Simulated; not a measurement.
**CaHg$_{3}$: relaxation**

The command:

```bash
dft run input.yaml --threads 2 --pin off --max-ram 2560MiB --backend cpu --events-out ev --progress --plain --runs-dir out
```

input.yaml:

```yaml
crystal:
  lattice:
    - [4.628047, 0.0, 0.0]
    - [0.0, 4.628047, 0.0]
    - [0.0, 0.0, 4.628047]
  atoms:
    - { symbol: Hg, position: [0.0, 0.5, 0.5] }
    - { symbol: Hg, position: [0.5, 0.0, 0.5] }
    - { symbol: Hg, position: [0.5, 0.5, 0.0] }
    - { symbol: Ca, position: [0.0, 0.0, 0.0] }
  symmetry: { tolerance: 0.0003 }
kpoints:
  mp_grid: { grid: [7, 7, 7], shift: [0, 0, 0] }
magnetization:
  spin_polarized: false
scf:
  occupations: { method: fermi_dirac }
  lower_state_search: "off"
hamiltonian:
  pseudopotentials: { kind: paw }
  xc: r2scan
basis:
  ecutwfc: 500
  fft_grid_basis: typed
relax:
  max_steps: 60
  cell: { p_target: 0.0 }
output:
  forces: true
  stress: true
  eigenvalues: true
  bader: true
  populations: true
  elf: true
  write_potential: true
  volumetric_format: npy
  dos:
    e_range: [-12, 8]
    de: 0.05
    projected: { site_lists: { Ca: [Ca], Hg: [Hg] } }
  write_density: true
checkpoint:
  read: saved_state
```

Origin of the cell: a known structure type with other elements, at an estimated volume, so it need not be a known compound.

The smearing width isn't typed, so it takes its default of 0.1 eV.

The saved state is a converged single point of the same cell.

Steps («new basis» is an SCF on plane waves selected anew at the same cell):

```json
{"step": "1", "ΔF (meV/atom)": "0.0", "max force component (eV/Å)": "0.000", "P (GPa)": "0.54", "volume (Å³)": "99.13", "SCF iterations": "7", "step was": "accepted"}
{"step": "2", "ΔF (meV/atom)": "-0.4", "max force component (eV/Å)": "0.000", "P (GPa)": "-0.03", "volume (Å³)": "100.46", "SCF iterations": "6", "step was": "accepted"}
{"step": "3", "ΔF (meV/atom)": "-0.5", "max force component (eV/Å)": "0.000", "P (GPa)": "-0.03", "volume (Å³)": "100.46", "SCF iterations": "6", "step was": "new basis"}
```

Before:

Space group Pm-3m (No. 221); the run's cell has a = 4.628 Å, b = 4.628 Å, c = 4.628 Å, α = 90.00°, β = 90.00°, γ = 90.00°. Shortest distances: Hg–Hg 3.27 Å, Ca–Hg 3.27 Å.

The relaxed structure.

Space group Pm-3m (No. 221); the run's cell has a = 4.649 Å, b = 4.649 Å, c = 4.649 Å, α = 90.00°, β = 90.00°, γ = 90.00°. Shortest distances: Hg–Hg 3.29 Å, Ca–Hg 3.29 Å.

```xyz
4
Lattice="4.6486 0.0000 0.0000 0.0000 4.6486 0.0000 0.0000 0.0000 4.6486" Properties=species:S:1:pos:R:3 pbc="T T T"
Hg    0.0000    2.3243    2.3243
Hg    2.3243    0.0000    2.3243
Hg    2.3243    2.3243    0.0000
Ca    0.0000    0.0000    0.0000
```

* Free energy lowered by: 0.5 meV/atom
* Volume change: 1.34 %
* Final pressure: -0.03 GPa
* Relaxation steps listed: 3
* Formation energy (elements under the same functional, gases as molecules, uncorrected): -0.412 eV/atom

Caveats: no spin-orbit coupling, though heavy elements are present; the relaxation held the start's symmetry, so the end may be a saddle point.

It ran for 21 s on 2 threads of AMD EPYC 7R43 64-Core Processor (Zen 3), on a shared host, peak memory 0.68 GiB, from a saved density.
